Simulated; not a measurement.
### Question
Monolayer VAs₄Ge₂ (MA2Z4 (prismatic core, outer Z over the empty site)-type, P-6m2 in the vacuum cell, 7 atoms) is relaxed with the unnamed program at the PBE level (PAW). What in-plane lattice and thickness result?

### Answer
a = 3.720 Å; 10.05 Å between the outermost nuclei.

Electronic character: metallic. Work function: 4.98 eV. Magnetic order: ferromagnetic. Net moment: 0.14 μB per atom.

The layer was typed in or built on a layer type; whether it exists free-standing was not checked. The cell was relaxed with PBE under the symmetry of its start; its stability against distortions is not shown here. Spin order of the final state: ferromagnetic, chosen from 2 collinear starts compared on coarse meshes (ties went to the first, and starts can fall back to one state), not a proven ground state. A small band overlap can be real or an error of a semilocal functional.

Potentials: the later of the program's two PAW sets.
